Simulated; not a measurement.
HfN:
```
HfN
1.0
    3.12752     0.00000     0.00000
   -1.56376     2.70851     0.00000
    0.00000     0.00000     5.39105
Hf N
2 2
Cartesian
  1.56376   0.90284   4.04328
  0.00000   1.80568   1.34776
  0.00000   0.00000   0.00000
  0.00000   0.00000   2.69552
```

Relaxed with PBEsol. Special points in fractions of this cell's reciprocal vectors: Γ (0.000, 0.000, 0.000); M (0.500, 0.000, 0.000); K (0.333, 0.333, 0.000); A (0.000, 0.000, 0.500); L (0.500, 0.000, 0.500); H (0.333, 0.333, 0.500).

List the band energies nearest the Fermi level at these points for DFT-PBEsol with spin–orbit coupling with PAW potentials.

In eV from the Fermi level; about four levels below and three above (degenerate sets whole), none deeper than 8.9 eV; points with the same levels are listed once.

```tsv
k	below	above
Γ	-1.57 -1.57 -0.56 -0.56	0.57 0.57 0.99 0.99
M	-2.77 -2.77 -2.27 -2.27	2.58 2.58 2.86 2.86
K	-5.69 -5.69 -3.17 -3.17	0.15 0.15 0.25 0.25
A	-4.31 -4.31 -4.31 -4.31	1.94 1.94 1.94 1.94
L	-0.18 -0.18 -0.18 -0.18	4.72 4.72 4.72 4.72
H	-4.54 -4.54 -4.04 -4.04	0.54 0.54 0.70 0.70
```

Space group P6_3/mmc (NiAs type). The workflow started from a Materials Project entry (that database holds measured and hypothetical structures alike); the Crystallography Open Database copy checked does not list it. It is not the phase usual at ambient conditions (space group No. 225). The PBEsol relaxation kept the symmetry of its start; its stability against distortions is not shown here. No spin polarisation was allowed.

Potentials: the later of the program's two PAW sets.
